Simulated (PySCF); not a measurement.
## Data sheet of F4Ta+ (SMILES [F][Ta+]([F])([F])[F])

**Molecular properties.** Highest occupied level: -17.48 eV (PBE/def2-TZVP, PySCF) [1]. Highest occupied level: -19.61 eV (PBE0/def2-TZVP, PySCF) [2]. Highest occupied level: -18.01 eV (r2SCAN/def2-TZVP, PySCF) [1]. Mean static polarisability: 31.8 bohr³ (PBE/def2-TZVP, PySCF) [1]. Mean static polarisability: 29.5 bohr³ (PBE0/def2-TZVP, PySCF) [2]. Mean static polarisability: 30.6 bohr³ (r2SCAN/def2-TZVP, PySCF) [1]. Orbital gap: 7.38 eV (PBE/def2-TZVP, PySCF) [1]. Orbital gap: 10.39 eV (PBE0/def2-TZVP, PySCF) [2]. Orbital gap: 8.00 eV (r2SCAN/def2-TZVP, PySCF) [1].

[1] gas phase, geometry B3LYP-D3(BJ)/def2-SVP. [2] gas phase, geometry PBE0-D3(BJ)/def2-SVP.

Levels differ between rows, so values are not all on one footing.
